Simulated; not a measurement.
TaSe₂, first-principles data

TaSe$_{2}$:
```
TaSe2
1.0
    1.70800     0.98612     6.41670
   -1.70800     0.98612     6.41670
    0.00000    -1.97223     6.41670
Ta Se
1 2
Direct
  0.00004   0.00004   0.00004
  0.24669   0.24669   0.24669
  0.42027   0.42027   0.42027
```

Space group R3m (No. 160); conventional cell a = b = 3.416 Å, c = 19.250 Å, α = β = 90.00°, γ = 120.00°.

Method: PBEsol (plane waves, PAW). Geometry: relaxed at this level of theory. Other levels are named where they apply.

Cell and energy:

```
Quantity                                                      Result
-----------------------------------------------------  -------------
Volume per atom                                             21.62 Å³
Density                                                   8.68 g/cm³
Formation energy from the elements (no fitted shifts)  -837 meV/atom
```

Electronic structure:

```
Property                                                                     Value
------------------------------------  --------------------------------------------
Electronic character                                             metallic (no gap)
Density of states at the Fermi level  0.90 states/eV per atom (mean over ±0.08 eV)
```

Magnetism:

```
Item                                              Result
--------------  ----------------------------------------
Magnetic order  non-magnetic (starting moments vanished)
```

Phonons:

```
Quantity                                       Result
-----------------------------  ----------------------
Highest zone-centre frequency                248 cm⁻¹
Zone-centre stability          no imaginary mode at Γ
```

The workflow started from a Materials Project entry (that database holds measured and hypothetical structures alike); the Crystallography Open Database copy checked does not list it. COD files the formula under space group No. 2, 42, 166, 186, 194, so this cell is another polymorph or a model. Its standing as an ambient phase is unchecked. Symmetry was held in the PBEsol relaxation. The workflow began spin-polarised and lost its moments. The cell computed holds one magnetic atom, so no antiferromagnetic order was within reach. A crystal of weakly bound layers computed without a dispersion correction: the cell and the soft elastic constants depend strongly on that. As this level gives no gap, phonon frequencies hold no LO–TO term and depend on the k-mesh and smearing (Fermi–Dirac, 0.1 eV here). The references are the lowest solids computed at this level, not always the standard phases. Scalar-relativistic: spin–orbit coupling is off unless named, which matters more the heavier the elements.

Potentials: the later of the program's two PAW sets.
